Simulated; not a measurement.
TlCl:
```yaml
crystal:
  lattice:
    - [3.83042, 0.00000, 0.00000]
    - [0.00000, 3.83042, 0.00000]
    - [0.00000, 0.00000, 3.83042]
  atoms:
    - { symbol: Tl, position: [0.00000, 0.00000, 0.00000] }
    - { symbol: Cl, position: [0.50000, 0.50000, 0.50000] }
```

x, y and z are the axes in which the lattice vectors are written.

Q: Give the high-frequency dielectric tensor and the Born effective charge tensors of the independent atoms from DFPT, the unnamed program at the r²SCAN+D4 level (PAW).

A: 
ε∞:
```
4.97  0.00  0.00
0.00  4.97  0.00
0.00  0.00  4.97
```
Z* of atom 1 (Tl), rows: field, columns: displacement, in e:
```
2.03  0.00  0.00
0.00  2.03  0.00
0.00  0.00  2.03
```
Z* of atom 2 (Cl), rows: field, columns: displacement, in e:
```
-2.03   0.00   0.00
 0.00  -2.03   0.00
 0.00   0.00  -2.03
```

Static charges for comparison (Bader): Tl1 +0.73, Cl2 -0.73 e. Born charges measure polarisation by displacement and can exceed these by far.

Space group Pm-3m (CsCl type). The cell was relaxed with r²SCAN+D4 under the symmetry of its start. Scalar-relativistic: spin–orbit coupling is off unless named, which matters more the heavier the elements.

Potentials: the later of the program's two PAW sets.
